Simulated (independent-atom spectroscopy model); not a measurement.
## Ca₅Pb₃: neutron scattering length density

Material: Ca₅Pb₃, density 5.122 g/cm³ (from a DFT-relaxed cell). Calculated from tabulated bound coherent scattering lengths (real part) and cross sections, with absorption scaled as 1/v; nuclear scattering only.

Input settings:

```yaml
task: "neutron"
elements: ["Ca", "Pb"]
counts: [5, 3]
density: 5.122   # g/cm^3
wavelength: 6.0   # A
hydrogen: "none present"
```

Wavelength 6 Å.

| Property | Result |
| --- | --- |
| Scattering length density | 1.94 × 10⁻⁶ Å⁻² |
| Critical q | 0.00988 Å⁻¹ |
| Absorption coefficient | 0.0333 cm⁻¹ |
| Incoherent coefficient | 0.000972 cm⁻¹ |
| N × coherent cross section (no crystal structure) | 0.177 cm⁻¹ |
| 1/e length, absorption and incoherent | 291 mm |
| X-ray scattering length density at Cu Kα (rₑNΣf₁, Henke) | 35.6 × 10⁻⁶ Å⁻² |
